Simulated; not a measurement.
MoRu:
```cif
data_MoRu
_chemical_formula_sum 'Ru1 Mo1'
_space_group_name_H-M_alt 'P 1'
_space_group_IT_number 1
_cell_length_a 2.74544
_cell_length_b 2.74544
_cell_length_c 3.80658
_cell_angle_alpha 90.000
_cell_angle_beta 90.000
_cell_angle_gamma 90.000
loop_
_space_group_symop_operation_xyz
  'x, y, z'
loop_
_atom_site_label
_atom_site_type_symbol
_atom_site_fract_x
_atom_site_fract_y
_atom_site_fract_z
_atom_site_occupancy
Ru1 Ru 0.00000 0.00000 0.00000 1
Mo1 Mo 0.50000 0.50000 0.50000 1
```

Relaxed with PBEsol.

Q: Which orbitals make up the states near the Fermi level in plane-wave PAW PBEsol?

A: Within 0.5 eV of the Fermi level: Ru 4d 49 %, Mo 4d 42 %. Projections are on Löwdin-orthogonalised atomic valence shells; empty p or d shells of many metals are not among them.

Q: Tabulate the density of states.

A: States/eV per cell of 2 atoms, in 0.25 eV bins, energy from the Fermi level.

| E (eV) | total | Ru 4d | Mo 4d | Ru 5s |
|---|---|---|---|---|
| -7.55 | 0.00 | 0.00 | 0.00 | 0.00 |
| -7.30 | 0.03 | 0.00 | 0.00 | 0.01 |
| -7.05 | 0.07 | 0.00 | 0.00 | 0.03 |
| -6.80 | 0.10 | 0.00 | 0.00 | 0.04 |
| -6.55 | 0.13 | 0.00 | 0.00 | 0.05 |
| -6.30 | 0.16 | 0.00 | 0.00 | 0.06 |
| -6.05 | 0.19 | 0.01 | 0.01 | 0.07 |
| -5.80 | 0.36 | 0.06 | 0.08 | 0.09 |
| -5.55 | 0.71 | 0.22 | 0.22 | 0.12 |
| -5.30 | 1.51 | 0.56 | 0.52 | 0.20 |
| -5.05 | 2.32 | 0.97 | 0.82 | 0.24 |
| -4.80 | 2.99 | 1.33 | 1.08 | 0.25 |
| -4.55 | 3.59 | 1.72 | 1.34 | 0.19 |
| -4.30 | 3.06 | 1.60 | 1.14 | 0.11 |
| -4.05 | 2.58 | 1.41 | 0.96 | 0.07 |
| -3.80 | 2.02 | 1.14 | 0.72 | 0.05 |
| -3.55 | 2.04 | 1.21 | 0.71 | 0.04 |
| -3.30 | 2.24 | 1.33 | 0.80 | 0.03 |
| -3.05 | 2.31 | 1.34 | 0.83 | 0.05 |
| -2.80 | 1.91 | 1.10 | 0.69 | 0.05 |
| -2.55 | 2.19 | 1.29 | 0.73 | 0.07 |
| -2.30 | 2.39 | 1.40 | 0.78 | 0.09 |
| -2.05 | 2.48 | 1.41 | 0.84 | 0.10 |
| -1.80 | 2.79 | 1.59 | 0.94 | 0.10 |
| -1.55 | 3.56 | 2.05 | 1.23 | 0.10 |
| -1.30 | 2.98 | 1.39 | 1.35 | 0.07 |
| -1.05 | 2.92 | 1.36 | 1.30 | 0.08 |
| -0.80 | 2.34 | 1.13 | 0.97 | 0.07 |
| -0.55 | 2.29 | 1.11 | 0.93 | 0.06 |
| -0.30 | 2.32 | 1.18 | 0.92 | 0.05 |
| -0.05 | 2.21 | 1.11 | 0.90 | 0.04 |
| 0.20 | 1.86 | 0.89 | 0.81 | 0.03 |
| 0.45 | 1.31 | 0.56 | 0.62 | 0.02 |
| 0.70 | 1.17 | 0.39 | 0.66 | 0.02 |
| 0.95 | 1.79 | 0.50 | 1.13 | 0.02 |
| 1.20 | 2.33 | 0.69 | 1.48 | 0.03 |
| 1.45 | 1.62 | 0.49 | 1.02 | 0.03 |
| 1.70 | 1.74 | 0.63 | 1.02 | 0.03 |
| 1.95 | 2.34 | 0.94 | 1.29 | 0.03 |
| 2.20 | 2.36 | 0.98 | 1.26 | 0.04 |
| 2.45 | 2.22 | 0.86 | 1.21 | 0.06 |
| 2.70 | 1.63 | 0.49 | 1.01 | 0.06 |
| 2.95 | 1.81 | 0.50 | 1.17 | 0.06 |
| 3.20 | 2.16 | 0.59 | 1.40 | 0.07 |
| 3.45 | 2.05 | 0.57 | 1.30 | 0.08 |
| 3.70 | 1.53 | 0.41 | 0.90 | 0.11 |
| 3.95 | 0.85 | 0.19 | 0.39 | 0.14 |
| 4.20 | 0.70 | 0.14 | 0.27 | 0.15 |
| 4.45 | 0.59 | 0.10 | 0.22 | 0.12 |
| 4.70 | 0.52 | 0.08 | 0.18 | 0.10 |

Space group P4/mmm (L1₀ or tetragonal B2). The start of the workflow was typed in or built on a structure type; neither database checked (COD, Materials Project) lists it. Its standing as an ambient phase is unchecked. The cell was relaxed with PBEsol under the symmetry of its start; of distortions, only those at the zone centre were tested. The run is not spin-polarised. Scalar-relativistic: spin–orbit coupling is off unless named, which matters more the heavier the elements.

Potentials: the earlier of the program's two PAW sets. The files were generated under PBE; for other functionals the program regenerates the frozen cores, and for LDA and PBEsol the local potential too.
